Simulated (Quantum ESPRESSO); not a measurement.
Field gradients of N$_{2}$ from the PAW reconstruction of the field gradient on a scalar-relativistic PBE ground state (a modified build of Quantum ESPRESSO, JTH datasets), 25 Ha, k-mesh 3×3×3 through Γ:

```xyz
16
Lattice="4.9309 2.8468 4.4025 -4.9309 2.8468 4.4025 0.0000 -5.6937 4.4025" Properties=species:S:1:pos:R:3 pbc="T T T"
N      2.5455    -2.3933     5.8194
N     -2.5455     2.3933     7.3881
N      0.7999     3.4011     5.8194
N     -0.7999    -3.4011     7.3881
N     -3.3454    -1.0078     5.8194
N      3.3454     1.0078     7.3881
N      1.5855    -1.8390     9.5893
N     -1.5855     1.8390     3.6181
N     -2.3854    -0.4536     9.5893
N      2.3854     0.4536     3.6181
N      0.7999     2.2926     9.5893
N     -0.7999    -2.2926     3.6181
N      0.0000     0.0000    12.6546
N      0.0000     0.0000     0.5529
N      0.0000     0.0000     7.1566
N      0.0000     0.0000     6.0508
```
The cell comes from the Materials Project (a computed structure). It is N2 in R-3c; whether this form has been observed was not checked. Stability against distortions was not tested. Forces on the atoms reach 0.56 eV/Å at this level.

Vzz is the sum of three terms, each taken along its main axis: the smooth valence density, the ions (nucleus and frozen core) with the augmentation charges of all other spheres, and the all-electron minus smooth density in the atom's own sphere. The split hangs on the datasets.  Cores are frozen. Against all-electron runs on small test molecules, this scheme's |Vzz| missed by under 1 % on N.

```csv
site,smooth valence density,ions and other spheres,own sphere,Vzz (a.u.)
"N1 (atoms 1, 2, 3, 4, 5, 6, …)",-1.474,1.037,…,…
"N2 (atoms 13, 14, 15, 16)",-1.488,1.052,…,…
```

**Question.** What belongs in the gaps?

**Answer.** 
- N1 (atoms 1, 2, 3, 4, 5, 6, …), own sphere: -0.758
- N1 (atoms 1, 2, 3, 4, 5, 6, …), Vzz (a.u.): -1.195
- N2 (atoms 13, 14, 15, 16), own sphere: -0.757
- N2 (atoms 13, 14, 15, 16), Vzz (a.u.): -1.193
